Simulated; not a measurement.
Candidates compared on computed values. Bulk modulus and its pressure derivative give the pressure that a small compression needs; a soft, simple solid makes a sensitive pressure gauge, a stiff one a good anvil or seat.

The yardstick is MgO. Hydrostatic compression by 3 % of the volume (V₀/V = 1.0309), no change of phase.

Levels of theory: B₀, B₀′: PBEsol, Birch–Murnaghan fit of energy against volume; volume per atom: PBEsol, relaxed cell.

Runs started from generated or typed cells of the structure named: MgO; TiAl. Not checked to be the ambient phase: NbIr (P4/mmm, tP2); NbIr3 (Cu3Au type); VPt (P4/mmm, tP2); WIr (Pmma, oP4). Magnetic states: FePt ferromagnetic, the lowest of the collinear orders tried. Run without spin polarisation: VPt (P4/mmm, tP2). Spin–orbit coupling is left out unless named.

Model: linear estimate = B₀ × compression; P = (B₀/B₀′)[(V₀/V)^B₀′ − 1]; modulus under load = B₀ + B₀′P; relative pressure = P/P_ref.

```
crystal                     B₀ (GPa)  B₀′  V (Å³/atom)  linear estimate (GPa)  Murnaghan pressure (GPa)  modulus there (GPa)  pressure (relative)
--------------------------  --------  ---  -----------  ---------------------  ------------------------  -------------------  -------------------
NbIr (P4/mmm, tP2)               280  4.4        15.56                    8.4                     9.118                  320                 1.79
NbIr3 (Cu3Au type)               345  4.8        14.62                     10                     11.30                  399                  3.7
VPt (P4/mmm, tP2)                268  4.7        13.78                    8.0                     8.768                  309                 1.72
WIr (Pmma, oP4)                  361  4.6        14.71                     11                     11.79                  415                  2.3
FePt (P4/mmm)                    232  5.0        13.42                    7.0                     7.626                  270                 1.50
MgO (rock salt), reference       157  4.1         9.36                    4.7                     5.089                  178                 1.00
TiAl (P4/mmm)                    120  3.9        15.77                    3.6                     3.877                  135                 0.76
```

Task: Check the column «pressure (relative)» against the rules: one row is wrong. Find and correct it.

Result: The row of NbIr3 (Cu3Au type) shows 3.7. From its own inputs, relative pressure: 11.30/5.089 = 2.2. The other rows agree with the rules.

With the correction: By relative pressure (highest first): WIr (Pmma, oP4) (2.3 ± 0.12) ≈ NbIr3 (Cu3Au type) (2.2 ± 0.11), NbIr (P4/mmm, tP2) (1.79 ± 0.090) ≈ VPt (P4/mmm, tP2) (1.72 ± 0.087), FePt (1.50 ± 0.076), MgO (1.00 ± 0.050), TiAl (0.76 ± 0.038). The ± follows from allowances picked for this note (B₀ 5 %, B₀′ 0.4), carried to first order and added in quadrature, each row's own inputs moving alone; ≈ joins neighbours closer than their two ± added in quadrature.

B₀′ is the least certain number of such a fit, often by half a unit. Where several phases of a formula are at hand, those over 0.1 eV/atom above the lowest were not drawn (by r²SCAN where it compared them, else by the largest value; a layered or molecular lowest phase counts only with a dispersion term); other phases could lie lower still. Rows were sampled with a lean to familiar crystals, related or not, whatever their agreement with measurement; tables with many equal figures were not kept. Limits of the draw: no layered crystals, B₀′ of 2 to 8; no unfamiliar magnets, and cubic perovskites only if shown or known to be stable. As a rule kept out of such tables: 4f compounds, open-shell compounds run without a Hubbard term, cells found unstable in the tests at hand, cells close to a higher symmetry, and runs set to a pressure or over 12 % in volume from the crystal's fullest run.
